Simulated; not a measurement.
## Tl2Hg3Te4: ²⁰¹Hg nuclear quadrupole resonance

Cell: a computed structure from the Materials Project (it need not be an observed phase).

Space group C2/c (No. 15); a = 13.2267, b = 7.4964, c = 14.3107 Å, β = 116.46°.

```csv
site,Wyckoff,site symmetry,x,y,z
Tl,8f,1,0.3633,0.1632,0.4535
Hg5,4e,2,0.5000,0.3882,0.7500
Hg7,8f,1,0.3355,0.8649,0.6516
Te11,8f,1,0.3322,0.1546,0.7664
Te15,8f,1,0.5808,0.6147,0.9345
```

One atom of each set is listed; the run and its k-mesh use a cell of 18 atoms with edges of 7.60, 7.60, 14.31 Å.

Method: Kohn–Sham DFT, r2SCAN, plane waves and PAW, scalar-relativistic, 500 eV cutoff, Γ-centred 5×5×3 k-points, Fermi–Dirac smearing 0.02 eV.

²⁰¹Hg: I = 3/2, Q = 387.0 mb (year-2017 value). Static lattice, zero field.

Sites with a gradient: Hg5 (2 atoms; 4 Te at 2.91–2.92 Å); Hg7 (4 atoms; 2 Te at 2.73–2.74 Å, angle 159°; also 1 Te at 3.33 Å).

Task: The simulated spectrum has lines at 26.1, 230.4 MHz. Sort them into the sets that belong together, and say which site each set most likely comes from.

Result: For I = 3/2 there is one line, ν = (|C_Q|/2)(1 + η²/3)^½. Hg5: 26.1 MHz (|C_Q| = 52.2 MHz, η = 0.09). Hg7: 230.4 MHz (|C_Q| = 459 MHz, η = 0.15).

The sites follow from the calculation. At Hg7 V_zz points along the line of its two bonds (within 1°). Like point charges on the first shell alone (each adding as 1/d³) would give the same order.

The largest force is 0.3 eV/Å, so the atoms aren't at the calculated equilibrium and relaxing them would move these values. Spin–orbit coupling is left out, which by the program's warning shifts gradients at and beside Hg by some per cent, and by up to a factor of two.

The run behind this (18 atoms in its input) needed 9.8 min (wall time) on one thread of Arm Neoverse V1, with a peak memory of 2.8 GiB. The command was `dft run input.yaml --threads 1 --pin off --max-ram 3072MiB --backend cpu --events-out ev --progress --plain --runs-dir out`. The host was shared, and the program was a development build.
